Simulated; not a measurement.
Input file for the program:

Input:
```yaml
crystal:
  lattice:
    - [0.0, 2.5470227129, 2.5470227129]
    - [2.5470227129, 0.0, 2.5470227129]
    - [2.5470227129, 2.5470227129, 0.0]
  atoms:
    - { symbol: Cr, position: [0.0, 0.0, 0.0] }
    - { symbol: Cr, position: [0.25, 0.25, 0.25] }
kpoints:
  mp_grid: { grid: [14, 14, 14] }
  band_path:
    path:
      - [[0.0, 0.0, 0.0], [0.5, 0.0, 0.5], [0.625, 0.25, 0.625]]  # Γ-X-U
      - [[0.375, 0.375, 0.75], [0.0, 0.0, 0.0], [0.5, 0.5, 0.5], [0.5, 0.25, 0.75], [0.5, 0.0, 0.5]]  # K-Γ-L-W-X
    npoints: 18
basis: { xc_grid: 2 }
hamiltonian:
  xc: pbe
  pseudopotentials: { paw: { folder: ./paw }, kind: paw }
scf:
  n_extra_bands: 8
  convergence: { dr2_threshold: 0.0000000001 }
  occupations: { method: gaussian, width: 0.1 }
checkpoint: { write: metal.run }
output:
  forces: true
  stress: true
  eigenvalues: true
  cutoff_correction: 700 eV
  dos:
    e_range: [-15.0, 12.0]
    de: 0.05
    nscf_kmesh: { grid: [21, 21, 21] }
    projected: { site_lists: { cell: [Cr] } }
```

Output (shortened):

```
Pseudopotential: Cr, paw, valence charge 14
Functional definition: PBE
Crystal: 2 atoms, lattice volume = 33.047 Å³
Basis set: ecut = 420 eV, 645 PW (Γ), exchange–correlation on 50×50×50 points (8 copies of the dense FFT grid, shifted against one another)
Bands: 22, of which v1, the nominal top of the filled ones, is band 14 counted from 1 (13 counted from 0)
Symmetry: 48 space group operations
Space group: Fd-3m (ITA 227), of the structure as read, at distance tolerance 3.2e-5 Å
k-points: 104 of 2744
SCF iter   1: F=—  HF=-6752.179170 eV  |F-HF|=—  |Δ(HF+E_count)|=         —  Δρ=1.30e-1  dr2=4.42e0  ethr=3.10e-3  ⟨swp⟩=3.5  Hψ=8716  notcnv=0
preconditioner: auto → Kerker (q_TF=auto, 2.654 Å⁻¹)
SCF iter   2: F=—  HF=-6751.309848 eV  |F-HF|=—  |Δ(HF+E_count)|=   8.69e-1  Δρ=5.34e-2  dr2=7.78e-1  ethr=3.10e-3  ⟨swp⟩=3.0  Hψ=5134  notcnv=0  defer=237
SCF iter   3: F=—  HF=-6751.153293 eV  |F-HF|=—  |Δ(HF+E_count)|=   1.57e-1  Δρ=9.89e-3  dr2=2.34e-2  ethr=2.78e-3  ⟨swp⟩=2.0  Hψ=3317  notcnv=0  defer=237
SCF iter   4: F=—  HF=-6751.153855 eV  |F-HF|=—  |Δ(HF+E_count)|=   5.62e-4  Δρ=1.75e-3  dr2=5.32e-4  ethr=8.35e-5  ⟨swp⟩=2.2  Hψ=3815  notcnv=0  defer=239
SCF iter   5: F=—  HF=-6751.154230 eV  |F-HF|=—  |Δ(HF+E_count)|=   3.75e-4  Δρ=3.02e-4  dr2=3.67e-5  ethr=1.90e-6  ⟨swp⟩=2.5  Hψ=2760  notcnv=0  defer=239
SCF iter   6: F=—  HF=-6751.154242 eV  |F-HF|=—  |Δ(HF+E_count)|=   1.16e-5  Δρ=1.21e-4  dr2=7.35e-6  ethr=1.31e-7  ⟨swp⟩=1.0  Hψ=2074  notcnv=0  defer=239
SCF iter   7: F=—  HF=-6751.154236 eV  |F-HF|=—  |Δ(HF+E_count)|=   6.07e-6  Δρ=2.92e-5  dr2=1.72e-7  ethr=2.63e-8  ⟨swp⟩=2.0  Hψ=2653  notcnv=0  defer=239
SCF iter   8: F=—  HF=-6751.154236 eV  |F-HF|=—  |Δ(HF+E_count)|=   4.42e-7  Δρ=3.77e-6  dr2=3.20e-9  ethr=6.14e-10  ⟨swp⟩=2.2  Hψ=2682  notcnv=0  defer=239
SCF iter   9: F=-6751.154236 eV  HF=-6751.154236 eV  |F-HF|=6.73e-11  |Δ(HF+E_count)|=   2.54e-9  Δρ=5.13e-7  dr2=4.27e-11  ethr=1.00e-12  ⟨swp⟩=7.7  Hψ=10177  notcnv=0
SCF 1 converged in 9 iterations: F = -6751.154236 eV  dr2 = 4.27e-11
NSCF: frozen V_eff on 110 k-points
NSCF: frozen V_eff on 286 k-points
SCF converged after 9 iterations
Free energy (F): -6751.154236 eV
Harris-Foulkes:  -6751.154236 eV  (|F-HF|=6.73e-11)
Internal energy: -6751.133862 eV  (E = F + TS)
E sigma→0 (E₀):  -6751.144049 eV
Entropy (-TS):   -0.020374 eV (-10.187 meV/atom)
Estimated correction to a cutoff of 700 eV: -0.005808 eV
Fermi energy:    12.179868 eV
--- Per-component energies (eV) ---
  E_band       = -465.984519
  E_kinetic    = 611.707574
  E_local      = -3268.332417  (includes V_loc(G=0)·N_el)
  E_nonlocal   = 92.886090
  E_hartree    = 1471.875801
  E_xc         = -228.925900
  E_vxc        = -291.144490  (∫ρ·V_xc dr)
  E_paw        = -2445.818413  (= ΣΔE_a)
  E_vpaw       = -554.854891  (= ΣTr[D̂ρ^β])
  E_aug_tail   = 0.002049  (compensation charges beyond the density's cutoff)
  E_ewald      = -2984.528645
  E_smearing   = -0.020374  (= −TS)
  E_closure    =  0.000000  (closes the sum)
  Σ components = -6751.154236   (vs F -6751.154236, Δ=0.00e0)
  [band-id]    e_kinetic+e_local+e_nonlocal+2·e_hartree+e_vxc+e_vpaw+e_augmentation_tail = -465.984485   (vs E_band -465.984519, Δ=3.37e-5)
--- Forces (eV/Å), atoms counted from 1 ---
  atom   1  Cr     0.00000000     0.00000000     0.00000000
  atom   2  Cr     0.00000000     0.00000000     0.00000000
  max |Σ_I F_I| component: 1.85e-16 eV/Å
--- Stress (GPa, compression-positive) ---
       -0.000050       0.000000       0.000000
        0.000000      -0.000050       0.000000
        0.000000       0.000000      -0.000050
  P = ⅓ Tr σ =  0.0000 GPa ( 0.000 kbar)
--- Band table (eV; the first three rows and the last of 104) ---
  k-point 0: bands = ["-58.9121", "-58.3309", "-30.4454", "-30.4454", "-30.4454", "-29.6398", "-29.6398", "-29.6398", "6.5192", "10.6535", "10.6535", "11.1246", "11.1246", "11.1246", "13.2587", "13.2587", "13.2587", "15.3254", "15.3254", "26.1298", "26.1298", "26.1298"]
  k-point 1: bands = ["-58.9068", "-58.3365", "-30.4508", "-30.4508", "-30.4455", "-29.6406", "-29.6344", "-29.6344", "6.6193", "10.5928", "10.5928", "11.1292", "11.2177", "11.2177", "13.1765", "13.2483", "13.2483", "15.3228", "15.3228", "24.4558", "25.6589", "25.6589"]
  k-point 2: bands = ["-58.8912", "-58.3527", "-30.4655", "-30.4655", "-30.4457", "-29.6426", "-29.6194", "-29.6194", "6.9136", "10.5008", "10.5008", "11.1502", "11.3875", "11.3875", "12.9385", "13.2377", "13.2377", "15.3113", "15.3113", "22.5814", "25.0426", "25.0426"]
  k-point 103: bands = ["-58.6245", "-58.6245", "-30.6457", "-30.6457", "-30.0459", "-30.0459", "-29.4442", "-29.4442", "9.5952", "9.5952", "11.5188", "11.5188", "12.1318", "12.1318", "12.5120", "12.5120", "15.4761", "15.4761", "16.4120", "16.4120", "16.7088", "16.7088"]
```

Cost: very roughly 16 core-seconds on shared cores.

The start of the workflow was typed in or built on a structure type; neither database checked (COD, Materials Project) lists it. It is not the phase usual at ambient conditions (space group No. 229). The PBE relaxation kept the symmetry of its start; whether a distortion lowers the energy is not shown. The run is not spin-polarised.

Potentials: the earlier of the program's two PAW sets.

The program is a plane-wave DFT code.
